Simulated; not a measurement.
**Question.** Write an input for a single-point calculation of PaPb3 with PBE+U (U_eff = 3 eV on Pa 5f) (scalar-relativistic), a cutoff of 420 eV (density cutoff 4 times that), a Γ-centred 6×6×6 mesh and Gaussian smearing of 0.05 eV, with collinear spin, starting moments 1.69, 0.00, 0.00, 0.00 μB on the atoms in order. Forces, stress and eigenvalues are wanted, and also Löwdin populations, the open shells' occupation matrices. No search for lower electronic states. The structure:
```
Pa Pb
1.0
    -2.3613928006    2.3613928006    5.4299545158
     2.3613928006   -2.3613928006    5.4299545158
     2.3613928006    2.3613928006   -5.4299545158
Pa Pb
1 3
Direct
  0.0000000000 0.0000000000 0.0000000000
  0.5000000000 0.5000000000 0.0000000000
  0.7500000000 0.2500000000 0.5000000000
  0.2500000000 0.7500000000 0.5000000000
```

**Answer.** 
```yaml
crystal:
  lattice:
    - [-2.3613928006, 2.3613928006, 5.4299545158]
    - [2.3613928006, -2.3613928006, 5.4299545158]
    - [2.3613928006, 2.3613928006, -5.4299545158]
  atoms:
    - { symbol: Pa, position: [0.0, 0.0, 0.0], spin: 1.69 }
    - { symbol: Pb, position: [0.5, 0.5, 0.0] }
    - { symbol: Pb, position: [0.75, 0.25, 0.5] }
    - { symbol: Pb, position: [0.25, 0.75, 0.5] }
basis:
  ecutwfc: 420
  ecutrho_ratio: 4
kpoints:
  mp_grid: { grid: [6, 6, 6] }
hamiltonian:
  xc: pbe
  hubbard: { sites: [{ species: Pa, l: f, u_eff: 3.0 }] }
scf:
  occupations: { method: gaussian, width: 0.05 }
  lower_state_search: "off"
output:
  forces: true
  stress: true
  eigenvalues: true
  populations: true
  hubbard: { sites: [{ species: Pa, l: f }] }
magnetization:
  spin_polarized: true
```

Run as written, it has 55 valence electrons, 2379 plane waves at Γ, 16 symmetry operations and 30 irreducible k-points; it took 25 SCF iterations in all. 

This is a trial structure made by placing the elements on a prototype's sites, so it needn't be the stable form.

The PBE+U single point behind this (4 atoms in its input) needed 17 s on 2 threads (processor not recorded). The program was a development build.
